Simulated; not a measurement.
Ta2O5:
```yaml
crystal:
  lattice:
    - [3.66538, 0.00000, 0.00000]
    - [0.00000, 3.85670, 0.00000]
    - [0.00000, 0.00000, 6.45478]
  atoms:
    - { symbol: Ta, position: [0.50000, 0.00000, 0.50000] }
    - { symbol: Ta, position: [0.00000, 0.00000, 0.00000] }
    - { symbol: O, position: [0.50000, 0.50000, 0.50000] }
    - { symbol: O, position: [0.00000, 0.00000, 0.67966] }
    - { symbol: O, position: [0.00000, 0.00000, 0.32034] }
    - { symbol: O, position: [0.00000, 0.50000, 0.00000] }
    - { symbol: O, position: [0.50000, 0.00000, 0.00000] }
```

Relaxed with r²SCAN. Independent-particle spectrum: no excitons, no local fields, no scissors shift; 0.1 eV broadening; ε₁ of the summed bands alone.

Q: Tabulate the dielectric function from the unnamed program at the r²SCAN level (PAW).

A: 

```
E (eV)  ε₁ xx  ε₂ xx  ε₁ yy  ε₂ yy  ε₁ zz  ε₂ zz
------  -----  -----  -----  -----  -----  -----
0.0      5.90   0.00   6.43   0.00   4.42   0.00
0.5      5.95   0.00   6.50   0.00   4.45   0.00
1.0      6.09   0.00   6.74   0.07   4.56   0.00
1.5      6.39   0.03   7.02   0.05   4.76   0.04
2.0      6.84   0.37   7.93   0.32   5.25   0.15
2.5      7.11   0.50   8.56   1.00   5.06   0.47
3.0      8.20   1.14   9.73   1.73   6.46   0.67
3.5      8.57   2.58   9.82   4.07   4.43   2.04
4.0      7.84   4.07   8.72   8.13   5.49   2.42
4.5      6.82   5.14   6.18   8.29   5.30   6.08
5.0      6.22   4.94   5.35  12.34   2.25   2.30
5.5      6.56   5.05  -1.48   9.22   3.30   1.77
6.0     10.37   8.35  -1.98   4.98   4.50   1.89
6.5      0.90  11.38  -1.15   3.18   4.61   3.56
7.0     -2.28   7.00  -0.35   2.30   4.10   4.84
7.5     -1.86   5.01   0.44   1.53   1.62   3.79
8.0     -0.79   3.07   0.60   1.50   1.48   3.60
8.5     -0.24   3.17   2.17   0.57   0.79   3.24
9.0     -0.13   2.65   3.86   1.81   1.09   2.74
9.5      0.30   2.08   4.45   4.75   0.62   2.18
10.0     1.04   2.48   0.42   5.58   1.30   1.68
10.5     0.44   2.22  -0.56   4.10   1.38   2.51
11.0     1.20   2.53  -0.51   2.89   1.78   2.16
11.5     0.11   3.83  -0.29   2.25   1.76   2.90
12.0    -0.22   2.40   0.05   2.05   0.74   2.56
```

With all bands, ε∞ without local fields is 6.08 (xx), 6.62 (yy), 4.64 (zz). DFPT, with local fields, gives 6.12 (xx), 6.66 (yy), 4.62 (zz).

Space group Pmmm. The workflow started from a Materials Project entry (that database holds measured and hypothetical structures alike); the Crystallography Open Database copy checked does not list it. COD files the formula under space group No. 49. Whether it is the stable phase at ambient conditions was not checked. The r²SCAN relaxation kept the symmetry of its start. At this level the phase is dynamically unstable (imaginary phonons). No spin polarisation was allowed. Scalar-relativistic: spin–orbit coupling is off unless named, which matters more the heavier the elements.

Potentials: the earlier of the program's two PAW sets. The files were generated under PBE; for other functionals the program regenerates the frozen cores, and for LDA and PBEsol the local potential too.
